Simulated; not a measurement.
Ca2Nb2O6F — Nb-93 nuclear quadrupole resonance

Cell: a COD entry, its atoms then relaxed with PBE in this cell.

```
Ca Nb O F
1.0
     0.00000    5.19735    5.19735
     5.19735    0.00000    5.19735
     5.19735    5.19735    0.00000
Ca Nb O F
4 4 12 2
Direct
  0.12500 0.12500 0.12500
  0.62500 0.12500 0.12500
  0.12500 0.12500 0.62500
  0.12500 0.62500 0.12500
  0.62500 0.62500 0.62500
  0.12500 0.62500 0.62500
  0.62500 0.62500 0.12500
  0.62500 0.12500 0.62500
  0.70639 0.29361 0.29361
  0.54361 0.95639 0.54361
  0.29361 0.70639 0.70639
  0.95639 0.54361 0.95639
  0.29361 0.70639 0.29361
  0.54361 0.54361 0.95639
  0.70639 0.29361 0.70639
  0.95639 0.95639 0.54361
  0.54361 0.95639 0.95639
  0.29361 0.29361 0.70639
  0.95639 0.54361 0.54361
  0.70639 0.70639 0.29361
  0.00000 0.00000 0.00000
  0.25000 0.25000 0.25000
```

Atoms are numbered from 1 in the order listed; like atoms form one site, named after its first atom.

Level of theory: DFT, r2SCAN, plane waves and PAW, scalar-relativistic, 500 eV cutoff, Γ-centred 6×6×6 k-points, Fermi–Dirac smearing 0.05 eV.

Nb-93: I = 9/2, Q = -320.0 mb (year-2017 value). Static lattice, zero field.

Question: The simulated lines lie at 2.64, 5.27, 7.91, 10.5 MHz. What are |C_Q|, η and |V_zz| at Nb?

Answer: For I = 9/2 and η = 0 the lines are |C_Q|/24 times 1, 2, 3 and 4; η shifts the lowest up most. Here |C_Q| = 63.3 MHz, η = 0.00 and |V_zz| = 8.18 × 10²¹ V/m². The calculation gives V_zz positive; the lines don't show the sign. The site has 6 O at 2.02 Å.

An axis of threefold or higher order runs through Nb, so V_zz lies along it and η is zero.

With no gap above 0.1 eV, as in a metal, the gradients can converge slowly in k. Without spin–orbit coupling (the program notes it for Nb) the gradients can shift by some per cent, and by up to a factor of two, as the program warns. Semilocal functionals can leave a metal where correlation in the d or f shell opens a gap in the real compound, and that would change the values at and beside Nb.

Time and hardware: the run behind this (22 atoms in its input) needed 1.9 min of wall time on 2 threads of Arm Neoverse N1, with a peak memory of 1.6 GiB. Command: `dft run input.yaml --threads 2 --pin off --max-ram 5120MiB --backend cpu --events-out ev --progress --plain --runs-dir out`. The host was shared with other jobs. The program was a development build.
